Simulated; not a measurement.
Heat capacity per volume for small, fast devices

Screening note. The energy that a pulse needs to warm a small volume, and the thermal time constant, scale with heat capacity per volume.

α-quartz SiO2 serves as the reference. A cube of 20 nm edge is warmed by 100 K from 300 K, with the heat capacity held at its 300 K value. All rows have a gap.

Data:

Where the numbers come from: C_V, highest phonon, zero-point energy, vibrational entropy: LDA, harmonic phonons over the whole zone; volume per atom: LDA, relaxed cell.

Definitions used: share of the Dulong–Petit value = C_V/24.94; C per volume = C_V/(0.6022 V); energy = C per volume × edge³ × ΔT, with 1 nm³ = 10⁻²¹ cm³.

```csv
crystal,C_V at 300 K (J/(K·mol of atoms)),V (Å³/atom),highest phonon (cm⁻¹),zero-point energy (meV/atom),vibrational entropy at 300 K (J/(K·mol of atoms)),share of 3R (%),C per volume (J/(K·cm³)),energy (fJ)
6H-CdSe,24.0,27.10,205,24,42.7,96,1.471,1.2
GaN (wurtzite),17.5,11.05,736,79,16.1,70,2.630,2.1
cubic BN,7.9,5.74,1298,161,3.3,32,2.285,1.8
6H-CdS,23.0,23.85,308,33,35.9,92,1.601,1.3
Ge3N4 (Fd-3m),16.7,9.72,849,85,13.6,67,2.853,2.3
"α-quartz SiO2, reference",14.9,12.23,1233,104,14.3,60,2.023,1.6
```

Model phases, started by placing the elements on a structure type or from a typed cell, with no claim that they are known: 6H-CdSe; 6H-CdS. Runs started from generated or typed cells of the structure named: GaN; cubic BN; Ge3N4. Over 15 meV/atom above the lowest phase of their formula at hand: cubic BN (60 meV/atom, r²SCAN without a dispersion term, against a layered phase, so the size and even the order are uncertain), Ge3N4 (50 meV/atom, PBEsol). Spin–orbit coupling is left out unless named.

Worked example:

Arithmetic for Ge3N4:

share of 3R: 100 × 16.7/24.94 = 67 %; heat capacity per volume: 16.7/(0.6022 × 9.72) = 2.853 J/(K·cm³); energy: 2.853 × 20³ × 100 × 10⁻⁶ = 2.3 fJ.

Result:

Ranking by heat capacity per volume, lowest first: 6H-CdSe (1.471 ± 0.079), 6H-CdS (1.601 ± 0.086), α-quartz SiO2 (2.023 ± 0.11), cubic BN (2.285 ± 0.12), GaN (2.630 ± 0.14), Ge3N4 (2.853 ± 0.15). The ± follows from allowances picked for this note (C_V 2 %, volume per atom 4 %, 3 % for the model), carried to first order and added in quadrature; ≈ joins neighbours closer than their two ± added in quadrature. 2 of the 5 others clearly beat the reference on this figure.

Share of 3R falls with zero-point energy in these rows (rank correlation −1.00 over 6 rows). The usual reason: stiff, high-frequency modes are frozen out at room temperature. Heat capacity per volume falls with volume per atom in these rows (rank correlation −0.83 over 6 rows). The usual reason: near the classical limit every atom holds 3k_B, so the number of atoms per volume decides. Only 6H-CdSe and 6H-CdS are near that limit here; in the other rows frozen modes work against the denser packing, most of all in cubic BN, which has the smallest volume per atom but not the highest heat capacity per volume.

Caveats:

Constant-volume harmonic values; C_P is higher, by little in stiff crystals and by several percent in soft ones. Where several phases of a formula are at hand, those over 0.1 eV/atom above the lowest were not drawn (by r²SCAN where it compared them, else by the largest value; a layered or molecular lowest phase counts only with a dispersion term); other phases could lie lower still. Rows were sampled with a lean to familiar crystals, related or not, whatever their agreement with measurement; tables with many equal figures were not kept. Limits of the draw: crystals with a gap; no unfamiliar magnets, and cubic perovskites only if shown or known to be stable. As a rule kept out of such tables: 4f compounds, open-shell compounds run without a Hubbard term, cells found unstable in the tests at hand, cells close to a higher symmetry, and runs set to a pressure or over 12 % in volume from the crystal's fullest run.
